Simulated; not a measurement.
**Yb, first-principles data**

Yb (bcc (W type), Im-3m), a = 3.987 Å, b = 3.987 Å, c = 3.987 Å, α = 90.00°, β = 90.00°, γ = 90.00°; the cell used has 1 atom.

Space group Im-3m (No. 229), bcc (W type); conventional cell a = 3.9869 Å, b = 3.9869 Å, c = 3.9869 Å, α = 90.00°, β = 90.00°, γ = 90.00°.

Method: the unnamed program at the PBEsol level (PAW). Structure relaxed to zero pressure with the same functional. Other levels are named where they apply.

### Cell and energy

```json
{
  "volume_per_atom": "31.69 Å³",
  "density": "9.07 g/cm³"
}
```

### Electronic structure

```json
{
  "electronic_character": "metallic (no gap)",
  "Density of states at the Fermi level": "0.89 states/eV per atom (mean over ±0.08 eV)",
  "Gap with spin–orbit coupling": "none (metallic)"
}
```

### Mechanics

```json
{
 "Bulk modulus (Birch–Murnaghan fit)": "23.0 GPa",
 "Pressure derivative B′": "3.9",
 "Elastic constants (relaxed ions, GPa)": "C11 = 32.7, C12 = 19.0, C44 = 31.7",
 "mechanical_stability": "stable (all eigenvalues of C positive)",
 "hill_bulk_and_shear_moduli": "23.5 and 17.3 GPa",
 "Young's modulus": "41.7 GPa",
 "Poisson's ratio": "0.20",
 "debye_temperature_from_the_elastic_constants": "144 K"
}
```

The workflow started from a Materials Project entry (that database holds measured and hypothetical structures alike); the Crystallography Open Database copy checked does not list it. It is not the phase usual at ambient conditions (space group No. 225). The PBEsol relaxation kept the symmetry of its start; whether a distortion lowers the energy is not shown. The run is not spin-polarised. The 4f shell is in the valence. No Hubbard U is applied. As this level gives no gap, shear constants depend on the k-mesh and smearing (Fermi–Dirac, 0.1 eV here). Scalar-relativistic: spin–orbit coupling is off unless named, which matters more the heavier the elements.

Potentials: the earlier of the program's two PAW sets. The files were generated under PBE; for other functionals the program regenerates the frozen cores, and for LDA and PBEsol the local potential too.
